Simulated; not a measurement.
Nb₂O₅ (space group C2/m). The slice is one period of a (100) plane (indices of the conventional cell) through atoms, with edges u (3.82 Å) and v (3.96 Å, at 90° to u); positions are given as fractions (u, v). Atoms: Nb at (0.00, 0.45); O at (0.00, 0.00). Other atoms lie within 1 Å of the plane.

Calculation: PBEsol (plane waves to 420 eV, PAW, scalar-relativistic). k mesh 9×9×8. Inside the PAW spheres the values are not all-electron values, and peaks at nuclei hang on which shells count as valence. Nb2O5 is run without spin polarisation. Nb2O5 was relaxed with its symmetry unable to fall. This structure of Nb2O5 comes from the Materials Project and wasn't matched to a measured cell, so whether it has been observed is unchecked.

```
|**%%%%==::                    ::==%%%%|
|@@@@**--..                    ..--**@@|
|**++--..                        ..--++|
|::::..                            ..::|
|                                      |
|                ........              |
|              ..::----::..            |
|              ..--====--..            |
|..              ::----::              |
|                                      |
|                  ....                |
|                ..::::..              |
|                ........              |
|                                      |
|..                                    |
|--::....                        ....::|
|**++--::..                    ..::--++|
|####**--..                    ..--**##|
|--++##==::                    ::==##++|
|  ==##++::                    ::++##==|
```
Scale: ten equal steps from 0.000 (start of ' ') to 0.129 (end of '@'), in the order ' .:-=+*#%@'. Values: density of the highest valence band (whole band, smooth part) in e/Å³. The map has 19 points along u (two characters each, u = 0 at the left) and 20 along v (v = 0 in the bottom row). 

Around which element is the density of the highest valence band (whole band, smooth part) largest on this plane?

O. Mean over a disc round each atom, of radius 0.45 times the shortest bond: O 0.075, Nb 0.005 e/Å³.
